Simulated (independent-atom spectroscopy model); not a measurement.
X-ray reflectivity of Ni / AlAs / NbN / Co / Si

Model calculation of the specular X-ray reflectivity by Parratt recursion with Névot-Croce roughness and Henke factors; no beam divergence or background; θ is the grazing angle of incidence, not 2θ. Photon energy 8047.8 eV; layers from the top.

```csv
layer,density (g/cm³),thickness (nm),roughness of its top (nm)
Ni,8.06,3.17,0.56
AlAs,3.69,11,0.18
NbN,8.33,11.6,0.82
Co,7.89,3.23,0.48
Si,2.33,substrate,0.25
```

| θ (°) | log₁₀ R |
| --- | --- |
| 0.08 | -0.01 |
| 0.11 | -0.01 |
| 0.14 | -0.01 |
| 0.17 | -0.01 |
| 0.2 | -0.02 |
| 0.23 | -0.02 |
| 0.26 | -0.04 |
| 0.29 | -0.07 |
| 0.32 | -0.23 |
| 0.35 | -0.45 |
| 0.38 | -0.19 |
| 0.41 | -0.23 |
| 0.44 | -0.53 |
| 0.47 | -1.60 |
| 0.5 | -1.36 |
| 0.53 | -1.45 |
| 0.56 | -2.55 |
| 0.59 | -1.64 |
| 0.62 | -1.25 |
| 0.65 | -1.27 |
| 0.68 | -1.54 |
| 0.71 | -1.88 |
| 0.74 | -1.87 |
| 0.77 | -1.84 |
| 0.8 | -2.08 |
| 0.83 | -2.74 |
| 0.86 | -2.81 |
| 0.89 | -2.30 |
| 0.92 | -2.22 |
| 0.95 | -2.40 |
| 0.98 | -2.71 |
| 1.01 | -2.67 |
| 1.04 | -2.52 |
| 1.07 | -2.58 |
| 1.1 | -2.93 |
| 1.13 | -3.98 |
| 1.16 | -3.85 |
| 1.19 | -3.24 |
| 1.22 | -3.24 |
| 1.25 | -3.68 |
| 1.28 | -6.17 |
| 1.31 | -3.86 |
| 1.34 | -3.48 |
| 1.37 | -3.47 |
| 1.4 | -3.66 |
| 1.43 | -3.82 |
| 1.46 | -3.84 |
| 1.49 | -3.98 |
| 1.52 | -4.50 |
| 1.55 | -4.58 |
| 1.58 | -3.96 |
| 1.61 | -3.75 |
| 1.64 | -3.88 |
| 1.67 | -4.49 |
| 1.7 | -4.96 |
| 1.73 | -4.03 |
| 1.76 | -3.76 |
| 1.79 | -3.83 |
| 1.82 | -4.28 |
| 1.85 | -5.21 |

The reflectivity stays below one half from 0.44° on. Away from its ends the grid shows 10 minima deeper than 0.02 in log₁₀ R, and log₁₀ R is -5.2 at 1.85°.
